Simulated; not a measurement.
A run. Input:

Input:
```yaml
crystal:
  lattice:
    - [6.7054792485, 0.0, 0.0]
    - [-3.3527396242, 5.8071153737, 0.0]
    - [0.0, 0.0, 3.4798016517]
  atoms:
    - { symbol: Ge, position: [0.6666666667, 0.3333333333, 0.0] }
    - { symbol: Ge, position: [0.3333333333, 0.6666666667, 0.0] }
    - { symbol: Ge, position: [0.0, 0.0, 0.5] }
    - { symbol: Pd, position: [0.6078063448, 0.0, 0.5] }
    - { symbol: Pd, position: [0.3921936552, 0.3921936552, 0.5] }
    - { symbol: Pd, position: [0.0, 0.6078063448, 0.5] }
    - { symbol: Pd, position: [0.0, 0.2683767018, 0.0] }
    - { symbol: Pd, position: [0.2683767018, 0.0, 0.0] }
    - { symbol: Pd, position: [0.7316232982, 0.7316232982, 0.0] }
kpoints:
  mp_grid: { grid: [7, 7, 12] }
  band_path:
    path:
      - [[0.0, 0.0, 0.0], [0.5, 0.0, 0.0], [0.3333333333, 0.3333333333, 0.0], [0.0, 0.0, 0.0], [0.0, 0.0, 0.5], [0.5, 0.0, 0.5], [0.3333333333, 0.3333333333, 0.5], [0.0, 0.0, 0.5]]  # Γ-M-K-Γ-A-L-H-A
      - [[0.5, 0.0, 0.5], [0.5, 0.0, 0.0]]  # L-M
      - [[0.3333333333, 0.3333333333, 0.5], [0.3333333333, 0.3333333333, 0.0]]  # H-K
    npoints: 12
hamiltonian:
  xc: r2scan
  pseudopotentials: { paw: { folder: ./paw }, kind: paw }
scf:
  n_extra_bands: 18
  convergence: { dr2_threshold: 0.0000000001 }
  occupations: { method: gaussian, width: 0.05 }
checkpoint: { write: metal.run }
output:
  forces: true
  stress: true
  eigenvalues: true
  cutoff_correction: 700 eV
  dos:
    e_range: [-15.0, 12.0]
    de: 0.05
    nscf_kmesh: { grid: [11, 11, 18] }
    projected: { site_lists: { cell: [Ge, Pd] } }
```

Output (shortened):

```
Pseudopotential: Ge, paw, valence charge 14
Pseudopotential: Pd, paw, valence charge 18
Functional definition: r2SCAN
Crystal: 9 atoms, lattice volume = 135.502 Å³
Basis set: ecut = 500 eV, 3457 PW (Γ), exchange–correlation on 200×200×108 points (64 copies of the dense FFT grid, shifted against one another)
Bands: 93, of which v1, the nominal top of the filled ones, is band 75 counted from 1 (74 counted from 0)
Symmetry: 12 space group operations
Space group: P-62m (ITA 189), of the structure as read, at distance tolerance 5.1e-5 Å
k-points: 56 of 588 (time reversal used)
SCF iter   1: F=—  HF=-54837.619789 eV  |F-HF|=—  |Δ(HF+E_count)|=         —  Δρ=1.61e-1  dr2=4.61e1  dr2_τ=9.93e-1  ethr=3.10e-3  ⟨swp⟩=5.1  Hψ=16451  notcnv=0  defer=104
preconditioner: auto → Kerker (q_TF=auto, 2.775 Å⁻¹)
SCF iter   2: F=—  HF=-54827.541627 eV  |F-HF|=—  |Δ(HF+E_count)|=    1.01e1  Δρ=4.05e-2  dr2=2.16e0  dr2_τ=6.29e-1  ethr=3.10e-3  ⟨swp⟩=3.0  Hψ=10923  notcnv=0  defer=635
SCF iter   3: F=—  HF=-54827.940738 eV  |F-HF|=—  |Δ(HF+E_count)|=   3.99e-1  Δρ=2.12e-2  dr2=4.62e-1  dr2_τ=1.46e-2  ethr=1.44e-3  ⟨swp⟩=3.0  Hψ=9233  notcnv=0  defer=629
SCF iter   4: F=—  HF=-54828.019681 eV  |F-HF|=—  |Δ(HF+E_count)|=   7.89e-2  Δρ=5.28e-3  dr2=1.96e-2  dr2_τ=2.20e-3  ethr=3.08e-4  ⟨swp⟩=2.4  Hψ=7029  notcnv=0  defer=629
SCF iter   5: F=—  HF=-54828.025565 eV  |F-HF|=—  |Δ(HF+E_count)|=   5.88e-3  Δρ=1.97e-3  dr2=2.74e-3  dr2_τ=3.09e-4  ethr=1.30e-5  ⟨swp⟩=2.0  Hψ=8954  notcnv=0  defer=629
SCF iter   6: F=—  HF=-54828.029620 eV  |F-HF|=—  |Δ(HF+E_count)|=   4.06e-3  Δρ=9.00e-4  dr2=1.29e-3  dr2_τ=7.05e-5  ethr=1.83e-6  ⟨swp⟩=2.0  Hψ=6607  notcnv=0  defer=629
SCF iter   7: F=—  HF=-54828.029687 eV  |F-HF|=—  |Δ(HF+E_count)|=   6.65e-5  Δρ=4.00e-4  dr2=2.56e-4  dr2_τ=9.97e-6  ethr=8.57e-7  ⟨swp⟩=2.1  Hψ=6424  notcnv=0  defer=629
SCF iter   8: F=—  HF=-54828.029783 eV  |F-HF|=—  |Δ(HF+E_count)|=   9.63e-5  Δρ=2.23e-4  dr2=8.42e-5  dr2_τ=2.51e-6  ethr=1.70e-7  ⟨swp⟩=2.0  Hψ=8327  notcnv=0  defer=629
SCF iter  15: F=-54828.029788 eV  HF=-54828.029788 eV  |F-HF|=0.00e0  |Δ(HF+E_count)|=  2.91e-11  Δρ=7.67e-8  dr2=8.92e-12  dr2_τ=4.41e-13  ethr=1.00e-12  ⟨swp⟩=10.2  Hψ=23049  notcnv=0
SCF 1 converged in 15 iterations: F = -54828.029788 eV  dr2 = 8.92e-12
NSCF: frozen V_eff on 111 k-points
NSCF: frozen V_eff on 160 k-points
SCF converged after 15 iterations
Free energy (F): -54828.029788 eV
Harris-Foulkes:  -54828.029788 eV  (|F-HF|=0.00e0)
Internal energy: -54828.025869 eV  (E = F + TS)
E sigma→0 (E₀):  -54828.027829 eV
Entropy (-TS):   -0.003919 eV (-0.435 meV/atom)
Estimated correction to a cutoff of 700 eV: -0.033128 eV
Fermi energy:    17.809071 eV
--- Per-component energies (eV) ---
  E_band       = -1290.235957
  E_kinetic    = 2986.947458
  E_local      = -16846.178399  (includes V_loc(G=0)·N_el)
  E_nonlocal   = 2886.820894
  E_hartree    = 7271.912592
  E_xc         = -981.905939
  E_vxc        = -1350.227378  (∫ρ·V_xc dr)
  E_paw        = -29081.229645  (= ΣΔE_a)
  E_vpaw       = -3608.896992  (= ΣTr[D̂ρ^β])
  E_aug_tail   = 0.000921  (compensation charges beyond the density's cutoff)
  E_vtau       = 97.472490  (kinetic-family band-sum trace: ∫τ·v_τ [+ j·A + Jᵃ·Aᵃ] dr)
  E_ewald      = -21058.423971
  E_core_change = -5.969781  (= ΣΔE_core)
  E_smearing   = -0.003919  (= −TS)
  E_closure    = 0.000000  (closes the sum)
  Σ components = -54828.029788   (vs F -54828.029788, Δ=0.00e0)
  [band-id]    e_kinetic+e_local+e_nonlocal+2·e_hartree+e_vxc+e_vpaw+e_augmentation_tail+e_vtau = -1290.235821   (vs E_band -1290.235957, Δ=1.37e-4)
--- Forces (eV/Å), atoms counted from 1 ---
  atom   1  Ge     0.00000000     0.00000000     0.00000000
  atom   2  Ge     0.00000000     0.00000000     0.00000000
  atom   3  Ge     0.00000000     0.00000000     0.00000000
  atom   4  Pd     0.00005832     0.00000000     0.00000000
  atom   5  Pd    -0.00002916    -0.00005050     0.00000000
  atom   6  Pd    -0.00002916     0.00005050     0.00000000
  atom   7  Pd     0.00067680    -0.00117225     0.00000000
  atom   8  Pd    -0.00135360     0.00000000     0.00000000
  atom   9  Pd     0.00067680     0.00117225     0.00000000
  max |Σ_I F_I| component: 1.72e-16 eV/Å
--- Stress (GPa, compression-positive) ---
       -0.005571       0.000000       0.000000
        0.000000      -0.005571       0.000000
        0.000000       0.000000      -0.002525
  P = ⅓ Tr σ = -0.0046 GPa (-0.046 kbar)
--- Band table (eV; the first three rows and the last of 56) ---
  k-point 0: bands = ["-69.4352", "-69.4320", "-69.4320", "-68.9820", "-68.9820", "-68.9820", "-34.4745", "-34.4326", "-34.4326", "-34.3753", "-34.3753", "-34.3659", "-34.2769", "-34.2620", "-34.2620", "-33.9177", "-33.9177", "-33.9080", "-33.9058", …
  k-point 1: bands = ["-69.4351", "-69.4319", "-69.4319", "-68.9820", "-68.9820", "-68.9820", "-34.4739", "-34.4328", "-34.4328", "-34.3751", "-34.3751", "-34.3652", "-34.2773", "-34.2641", "-34.2641", "-33.9180", "-33.9180", "-33.9098", "-33.9050", …
  k-point 2: bands = ["-69.4349", "-69.4318", "-69.4318", "-68.9820", "-68.9818", "-68.9818", "-34.4724", "-34.4334", "-34.4334", "-34.3748", "-34.3748", "-34.3636", "-34.2783", "-34.2695", "-34.2695", "-33.9187", "-33.9187", "-33.9146", "-33.9029", …
  k-point 55: bands = ["-69.4340", "-69.4314", "-69.4314", "-68.9817", "-68.9816", "-68.9814", "-34.4687", "-34.4338", "-34.4325", "-34.3758", "-34.3749", "-34.3559", "-34.2976", "-34.2853", "-34.2827", "-33.9285", "-33.9233", "-33.9227", "-33.9067", …
```

Cost: about 10 core-minutes (a rough figure) on shared cores.

The workflow started from a Materials Project entry (that database holds measured and hypothetical structures alike); the Crystallography Open Database copy checked does not list it. Whether it is the stable phase at ambient conditions was not checked. The r²SCAN relaxation kept the symmetry of its start; whether a distortion lowers the energy is not shown. No spin polarisation was allowed. Scalar-relativistic: spin–orbit coupling is off unless named, which matters more the heavier the elements.

Potentials: the earlier of the program's two PAW sets. The files were generated under PBE; for other functionals the program regenerates the frozen cores, and for LDA and PBEsol the local potential too.

The program is a plane-wave DFT code.
